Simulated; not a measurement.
YOF:
```yaml
crystal:
  lattice:
    - [1.89566, 1.09446, 6.31167]
    - [-1.89566, 1.09446, 6.31167]
    - [0.00000, -2.18892, 6.31167]
  atoms:
    - { symbol: Y, position: [0.74107, 0.74107, 0.74107] }
    - { symbol: Y, position: [0.25893, 0.25893, 0.25893] }
    - { symbol: O, position: [0.62164, 0.62164, 0.62164] }
    - { symbol: O, position: [0.37836, 0.37836, 0.37836] }
    - { symbol: F, position: [0.13013, 0.13013, 0.13013] }
    - { symbol: F, position: [0.86987, 0.86987, 0.86987] }
```

Relaxed with HSE06. Special points in fractions of this cell's reciprocal vectors: Γ (0.000, 0.000, 0.000); T (0.500, 0.500, 0.500); H2 (0.813, 0.187, 0.500); H0 (0.500, -0.187, 0.187); L (0.500, 0.000, 0.000); S0 (0.343, -0.343, 0.000); S2 (0.657, 0.000, 0.343); F (0.500, 0.000, 0.500).

Task: List the band energies nearest the valence-band maximum at these points for the unnamed program at the HSE06 level (PAW).

Result: In eV from the valence-band maximum; about four levels below and three above (degenerate sets whole), none deeper than 8.9 eV; points with the same levels are listed once.

```
k                           below           above
--  -----------------------------  --------------
Γ   -1.67 -1.67 -1.07 -1.07 -0.18  7.21 8.04 8.04
T   -1.59 -1.59 -1.22 -1.22 -0.53  7.88 8.05 8.05
H2        -1.48 -0.75 -0.68 -0.01  6.66 8.45 8.74
L         -1.42 -0.78 -0.37 -0.35  7.40 8.10 8.57
S0         -1.49 -0.73 -0.70 0.00  6.65 8.57 8.58
F         -1.54 -0.60 -0.48 -0.34  7.19 8.44 8.65
```

Space group R-3m. The first step of the workflow began from a Materials Project structure, measured or hypothetical; the Crystallography Open Database files this formula in space group No. 166, but the cells were not matched. Whether it is the stable phase at ambient conditions was not checked. The HSE06 relaxation kept the symmetry of its start; its stability against distortions is not shown here. The run is not spin-polarised. The hybrid was solved on a coarse mesh, the path and, where they were found, the r²SCAN edge points; its band edges are the extreme levels among these. Scalar-relativistic: spin–orbit coupling is off unless named, which matters more the heavier the elements.

Potentials: the earlier of the program's two PAW sets. The files were generated under PBE; for other functionals the program regenerates the frozen cores, and for LDA and PBEsol the local potential too.
